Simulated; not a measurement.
Total density of states per atom from the unnamed program at the LDA level (PAW), in 0.25 eV bins, energy from the Fermi level:

(E (eV), states/eV/atom): (-7.85, 0.00); (-7.60, 0.00); (-7.35, 0.00); (-7.10, 0.00); (-6.85, 0.00); (-6.60, 0.00); (-6.35, 0.01); (-6.10, 0.12); (-5.85, 0.35); (-5.60, 0.61); (-5.35, 0.53); (-5.10, 0.46); (-4.85, 0.49); (-4.60, 0.44); (-4.35, 0.45); (-4.10, 0.40); (-3.85, 0.45); (-3.60, 0.58); (-3.35, 0.57); (-3.10, 0.61); (-2.85, 0.64); (-2.60, 0.73); (-2.35, 0.92); (-2.10, 1.15); (-1.85, 1.04); (-1.60, 1.07); (-1.35, 0.79); (-1.10, 0.83); (-0.85, 0.63); (-0.60, 0.47); (-0.35, 0.23); (-0.10, 0.12); (0.15, 0.07); (0.40, 0.21); (0.65, 0.46); (0.90, 0.57); (1.15, 0.51); (1.40, 0.63); (1.65, 0.57); (1.90, 0.70); (2.15, 0.80); (2.40, 0.70); (2.65, 0.43); (2.90, 0.71); (3.15, 0.74); (3.40, 0.87); (3.65, 0.63); (3.90, 0.61); (4.15, 0.45); (4.40, 0.68); (4.65, 0.74)

Q: Which of these materials gives this?
A) NbAs2, C2/m (Nb on 4i, As on 4i, As on 4i)
B) Nb2O5, C2/c (Nb on 8f, O on 8f, O on 4e, O on 8f)
C) GeAs, I4mm (Ge on 2a, As on 2a)
D) TaTe2, C2/m (Pearson symbol mS18)

A: A, NbAs2, C2/m (Nb on 4i, As on 4i, As on 4i). Within 0.5 eV of the Fermi level: Nb 4d 59 %, As 4p 36 %. Projections are on Löwdin-orthogonalised atomic valence shells; empty p or d shells of many metals are not among them.

The first step of the workflow began from a Materials Project structure, measured or hypothetical; the Crystallography Open Database files this formula in space group No. 12, but the cells were not matched. Whether it is the stable phase at ambient conditions was not checked. Symmetry was held in the LDA relaxation; its stability against distortions is not shown here. The run is not spin-polarised. Scalar-relativistic: spin–orbit coupling is off unless named, which matters more the heavier the elements.

Potentials: the later of the program's two PAW sets.
